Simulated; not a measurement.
In PBE (plane waves, PAW), Zr in the bcc (W type) structure (Im-3m) relaxes to a = 3.574 Å.

Electronic character: metallic (no gap). Gap from PBE with spin–orbit coupling: none (metallic).

The bulk modulus is 87.7 GPa. The relaxed-ion elastic constants in GPa are C11 = 80.0, C12 = 91.6, C44 = 31.2.

This is a known high-temperature phase of the composition, computed here at zero pressure and temperature. The cell was relaxed with PBE under the symmetry of its start. At this level the phase is mechanically unstable. No spin polarisation was allowed. As this level gives no gap, shear constants depend on the k-mesh and smearing (Fermi–Dirac, 0.1 eV here). Spin–orbit coupling is left out wherever it is not named.

Potentials: the later of the program's two PAW sets.
